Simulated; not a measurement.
# What strain does to SnSi (honeycomb monolayer)

SnSi (honeycomb monolayer), relaxed with r2SCAN. The sheet's in-plane cell has a = 4.241 Å, b = 4.241 Å (γ = 120.0°), and its outermost atoms lie 0.64 Å apart along the normal. Sn is surrounded by 3 Si at 2.53 Å; Si is surrounded by 3 Sn at 2.53 Å.

The axes x, y and z are those of this cell:
```xyz
2
Lattice="4.2415 0.0000 0.0000 -2.1207 3.6732 0.0000 0.0000 0.0000 24.6000" Properties=species:S:1:pos:R:3 pbc="T T F"
Sn    0.0000    2.4488    7.8812
Si    2.1207    1.2244    8.5188
```
Two periodic directions, a and b.

Unstrained: With HSE06 the gap is 0.378 eV and direct, at K. Meshes: HSE06 6×6×1. Strains are changes of length per length, and xy shears are angles. After each strain the atoms were relaxed again with r2SCAN within the symmetry that the strain leaves, so tilts or polar shifts that break it weren't tested; points keep the names that they have in the unstrained zone. No spin polarisation. The prototype was imposed, so other structures may be more stable.

Changes of the least gap in eV (an overlap counts as a negative gap):
```json
{"strain": "in-plane biaxial -5.0 %", "area change (%)": "-9.8", "space group": "–", "HSE06": "+0.005"}
{"strain": "xy shear, engineering strain (angle) -3.0 %", "area change (%)": "0.0", "space group": "–", "HSE06": "0.000"}
{"strain": "in-plane biaxial -2.0 %", "area change (%)": "-4.0", "space group": "–", "HSE06": "+0.004"}
{"strain": "uniaxial +2.5 % along y", "area change (%)": "+2.5", "space group": "–", "HSE06": "-0.004"}
```

In-plane biaxial -5.0 %. HSE06: the gap goes from 0.378 to 0.383 eV (+0.005 eV). For HSE06, dE_g/d ln A = 0.0 eV over this step.

Xy shear, engineering strain (angle) -3.0 %. HSE06: the gap goes from 0.378 to 0.378 eV (0.000 eV); the edges go from K to (1/3, 0.327, 0).

In-plane biaxial -2.0 %. HSE06: the gap goes from 0.378 to 0.382 eV (+0.004 eV). For HSE06, dE_g/d ln A = -0.1 eV over this step.

Uniaxial +2.5 % along y, other directions held. HSE06: the gap goes from 0.378 to 0.374 eV (-0.004 eV); the edges go from K to (0.340, 0.329, 0).

Spin-orbit coupling is left out, which matters wherever the heavy atoms make up the band edges.

Where an edge lies off the special points, it is a point of the mesh or the k point where a search put PBE's edge or least direct gap, reused for the other functionals, whose own edges may lie a little apart.

Coordinates of k points refer to the reciprocal vectors of the primitive cell of the runs.

The meshes of the hybrids are coarse, so their gaps aren't converged to the digits shown.

Timing: 5 timed runs behind this (HSE06 single point; inputs of 2 atoms) took 64 s to 2.2 min of wall time each (median 66 s), on 4 threads of Arm Neoverse V2. Launch command: `dft run input.yaml --threads 4 --pin off --max-ram 5529MiB --backend cpu --events-out ev --progress --plain --runs-dir out`. The hosts were shared, so the times are rough. The program was a development build.
